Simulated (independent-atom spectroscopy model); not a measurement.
## HfS₃: electron backscattering and penetration

Material: HfS₃, density 5.432 g/cm³ (from a DFT-relaxed cell). Monte Carlo simulation with 6000 electron tracks, free-atom Dirac elastic cross sections and the Joy-Luo stopping power; no straggling, secondaries or channelling.

Beam tilt 60° from the normal.

| beam (keV) | backscatter coefficient | mean exit energy / beam energy | depth holding 99 % of tracks (nm) | median deposition depth (nm) | radius holding 90 % of exits (nm) |
| --- | --- | --- | --- | --- | --- |
| 3 | 0.52 | 0.74 | 85 | 19 | 50 |
| 25 | 0.56 | 0.81 | 2300 | 590 | 1300 |
| 30 | 0.56 | 0.81 | 3000 | 790 | 1700 |

Run: 1.4 s of CPU time on 1 thread of Intel(R) Xeon(R) Processor @ 2.60GHz (shared host), peak memory 0.87 GiB.
